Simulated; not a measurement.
W$_{2}$N$_{3}$:
```
CELL_PARAMETERS angstrom
      2.88957     0.00000     0.00000
     -1.44478     2.50244     0.00000
      0.00000     0.00000    37.00000
ATOMIC_POSITIONS crystal
  N  0.33333 0.66667 0.43062
  W  0.00000 0.00000 0.46053
  N  0.33333 0.66667 0.50000
  W  0.00000 0.00000 0.53947
  N  0.33333 0.66667 0.56938
```
The layer is periodic in x and y and isolated along z.

Relaxed with r²SCAN+D4. Special points in fractions of this cell's reciprocal vectors: Γ (0.000, 0.000, 0.000); M (0.500, 0.000, 0.000); K (0.333, 0.333, 0.000).

**Question.** List the band energies nearest the Fermi level at these points for plane-wave PAW r²SCAN+D4.

**Answer.** In eV from the Fermi level; about four levels below and three above (degenerate sets whole), none deeper than 8.9 eV; points with the same levels are listed once.

```tsv
k	below	above
Γ	-4.63 -4.63 -3.72 -3.72 -2.56	0.60 0.60 0.93
M	-3.86 -3.21 -2.62 -0.28	0.41 3.14 3.25
K	-2.77 -2.00 -1.95 -0.74	1.12 2.31 3.16
```

Space group P-6m2 (prismatic M2X3-type). The layer was typed in or built on a layer type; whether it exists free-standing was not checked. The r²SCAN+D4 relaxation kept the symmetry of its start; its stability against distortions is not shown here. The workflow began spin-polarised and lost its moments. Scalar-relativistic: spin–orbit coupling is off unless named, which matters more the heavier the elements.

Potentials: the later of the program's two PAW sets.
